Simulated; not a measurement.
## CaHI, a database entry at a rescaled volume

```
CELL_PARAMETERS angstrom
4.11053 0.00000 0.00000
0.00000 4.11053 0.00000
0.00000 0.00000 9.02783
ATOMIC_POSITIONS crystal
Ca 0.00000 0.50000 0.16000
Ca 0.50000 0.00000 0.84000
H 0.00000 0.00000 0.00000
H 0.50000 0.50000 0.00000
I 0.00000 0.50000 0.67500
I 0.50000 0.00000 0.32500
```

The numbers come from plane-wave PAW DFT: PBE, no spin polarisation, 420 eV, 6×6×3 Γ-centred k points, fermi-dirac occupations (width 0.1 eV). Nothing was relaxed.

Q: Which atom feels the largest force, and which way?

A: The largest is on Ca1 (and as large on other atoms): 0.89 eV/Å, components (0.00, 0.00, -0.89). It makes 55° with the line to a nearest neighbour, H3 at 2.51 Å.

Q: Metal or insulator? Give the gap.

A: The gap is 3.33 eV, indirect (the least direct gap found is 3.35 eV). A semilocal functional usually gives too small a gap.

Q: What does the stress say?

A: The pressure is -1.9 GPa (compression positive), so with the atoms held at these fractions the cell would first shrink; the forces are large, so a full relaxation may end otherwise.

Q: How is the charge shared?

A: Bader charges in e: Ca +1.49, H -0.73, I -0.76. In the mean Ca gives up most and I takes most.

Q: Is it stable against the elements?

A: -1.08 eV an atom against the elements' usual phases (free molecules for gases, crystals otherwise, with no correction for O₂ or N₂), so it is bound against them; other compounds may still compete. Relaxing would lower it.

Origin: a database entry at a rescaled volume. Caveats: no spin-orbit coupling, which can shift this gap by tenths of an eV.

The run behind this (6 atoms in its input) took 39 s on one thread of Intel Xeon 6975P-C (Granite Rapids). The command was `dft run input.yaml --threads 1 --pin off --max-ram 2560MiB --backend cpu --events-out ev --progress --plain --runs-dir out`. The host was shared, so the time is rough. The program was a development build.
